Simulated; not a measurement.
Ta$_{2}$CF$_{2}$:
```yaml
crystal:
  lattice:
    - [2.97059, 0.00000, 0.00000]
    - [-1.48530, 2.57261, 0.00000]
    - [0.00000, 0.00000, 37.00000]
  atoms:
    - { symbol: F, position: [0.00000, 0.00000, 0.42498] }
    - { symbol: Ta, position: [0.66667, 0.33333, 0.46339] }
    - { symbol: C, position: [0.00000, 0.00000, 0.50000] }
    - { symbol: Ta, position: [0.33333, 0.66667, 0.53661] }
    - { symbol: F, position: [0.00000, 0.00000, 0.57502] }
```
Free-standing layer in the xy plane with vacuum along z and no interaction between images.

Relaxed with r²SCAN+D4.

Task: All from DFT-r²SCAN+D4 with PAW potentials, unless another level is named. Give the electronic character.

Result: metallic.

Task: Next, the work function?

Result: 3.79 eV.

Task: Predict the gap with spin–orbit coupling.

Result: none.

Space group P-3m1 (M2XT2 MXene (hcp sites)-type). The layer was typed in or built on a layer type; whether it exists free-standing was not checked. The cell was relaxed with r²SCAN+D4 under the symmetry of its start; its stability against distortions is not shown here. The run is not spin-polarised. Scalar-relativistic: spin–orbit coupling is off unless named, which matters more the heavier the elements.

Potentials: the later of the program's two PAW sets.
